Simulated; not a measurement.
Ce:
```cif
data_Ce4
_chemical_formula_sum 'Ce4'
_space_group_name_H-M_alt 'Fm-3m'
_space_group_IT_number 225
_space_group_name_Hall '-F 4 2 3'
_cell_length_a 4.63833
_cell_length_b 4.63833
_cell_length_c 4.63833
_cell_angle_alpha 90.000
_cell_angle_beta 90.000
_cell_angle_gamma 90.000
loop_
_atom_site_label
_atom_site_type_symbol
_atom_site_symmetry_multiplicity
_atom_site_Wyckoff_symbol
_atom_site_fract_x
_atom_site_fract_y
_atom_site_fract_z
_atom_site_occupancy
Ce1 Ce 4 a 0.00000 0.00000 0.00000 1
```
(The calculation used a cell of 1 atom; values per cell refer to that cell.)

Relaxed with r²SCAN+D4 (plane waves, PAW). Indices refer to the conventional cell of Fm-3m, a = b = c = 4.638 Å, α = β = γ = 90.00°.

Q: Simulate the powder diffraction pattern (Cu Kα, λ = 1.54184 Å; lines above 1 %) up to 2θ = 90°.

A: Simulated powder pattern, Cu Kα, λ = 1.54184 Å (kinematic, ideal powder, no thermal factors, no anomalous dispersion; the 30 strongest lines at most, above 1 %, up to 2θ = 90°):

```csv
2θ (°),d (Å),I/Imax (%),hkl
33.46,2.678,100,(111)
38.83,2.319,50,(200)
56.08,1.640,34,(220)
66.90,1.399,40,(311)
70.31,1.339,11,(222)
83.34,1.160,5.5,(400)
```

Symmetry was held in the r²SCAN+D4 relaxation. The workflow began spin-polarised and lost its moments. The volume lies over 15 % below that of the usual cell of this phase: another minimum, or an error of the functional. The 4f shell is in the valence. No Hubbard U is applied. The pairwise dispersion correction was not fitted to metals. Spin–orbit coupling is left out wherever it is not named.

Potentials: the later of the program's two PAW sets.
